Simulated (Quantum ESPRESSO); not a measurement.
# Quadrupole interaction in S

```
S
1.0
    5.42387     3.13148     1.49937
   -5.42387     3.13148     1.49937
    0.00000    -6.26295     1.49937
S
6
Direct
  0.24493   0.14077   0.90934
  0.75507   0.85923   0.09066
  0.90934   0.24493   0.14077
  0.09066   0.75507   0.85923
  0.14077   0.90934   0.24493
  0.85923   0.09066   0.75507
```
The geometry is a computed Materials Project entry, not a measured one. It is S in R-3; whether this form has been observed was not checked. Stability against distortions was not tested. Forces on the atoms reach 0.20 eV/Å at this level.

Principal values are ordered |Vxx| ≤ |Vyy| ≤ |Vzz|, η = (Vxx − Vyy)/Vzz, and C_Q = eQVzz/h is given by its size. Cores are frozen. Against all-electron runs on small test molecules, this scheme's |Vzz| missed by −3 % on S.

Quadrupole moments taken as inputs (sizes, barn, from the tables of PySCF and pymatgen): ³³S 0.0678.

### Question
What do the calculations give at each independent site (field gradients by a PBE PAW density (pw.x of a modified build of Quantum ESPRESSO, JTH datasets) with the all-electron reconstruction of Petrilli and co-workers, 20 Ha, k-mesh 6×6×6 through Γ)?

### Answer
| site | site symmetry | Vzz (a.u.) | η_Q | ∣C_Q∣ (MHz) |
|---|---|---|---|---|
| S (atoms 1, 2, 3, 4, 5, 6) | 1 | -2.779 | 0.41 | 44.3 (³³S) |
